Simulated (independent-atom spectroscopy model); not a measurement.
## X-ray reflectivity of Ti / Rh / Zr / TiO₂ / GaN

Simulated: specular X-ray reflectivity by Parratt recursion with Névot-Croce roughness and Henke factors; no beam divergence or background; θ is the grazing angle of incidence, not 2θ. Photon energy 10000 eV; layers from the top.

| layer | density (g/cm³) | thickness (nm) | roughness of its top (nm) |
| --- | --- | --- | --- |
| Ti | 4.44 | 27.3 | 0.37 |
| Rh | 11.69 | 18.5 | 0.72 |
| Zr | 6.14 | 38.2 | 0.54 |
| TiO₂ | 3.75 | 8.21 | 0.25 |
| GaN | 6.15 | substrate | 0.43 |

(θ (°), log₁₀ R): (0.060, -0.01), (0.070, -0.02), (0.080, -0.02), (0.090, -0.02), (0.100, -0.02), (0.110, -0.03), (0.120, -0.03), (0.130, -0.03), (0.140, -0.04), (0.150, -0.04), (0.160, -0.05), (0.170, -0.05), (0.180, -0.06), (0.190, -0.07), (0.200, -0.08), (0.210, -0.09), (0.220, -0.11), (0.230, -0.15), (0.240, -0.23), (0.250, -0.45), (0.260, -1.70), (0.270, -0.70), (0.280, -0.33), (0.290, -0.29), (0.300, -0.34), (0.310, -0.46), (0.320, -0.63), (0.330, -0.60), (0.340, -0.45), (0.350, -0.36), (0.360, -0.36), (0.370, -0.42), (0.380, -0.59), (0.390, -0.95), (0.400, -1.51), (0.410, -1.86), (0.420, -1.96), (0.430, -1.88), (0.440, -1.42), (0.450, -1.16), (0.460, -1.10), (0.470, -1.18), (0.480, -1.39), (0.490, -1.77), (0.500, -2.37), (0.510, -2.77), (0.520, -2.52), (0.530, -2.41), (0.540, -2.68), (0.550, -2.68)

The reflectivity stays below one half from 0.3° on. Away from its ends the grid shows 4 minima deeper than 0.02 in log₁₀ R, and log₁₀ R is -2.7 at 0.55°. Above the critical angle this step would barely resolve the fastest fringes.
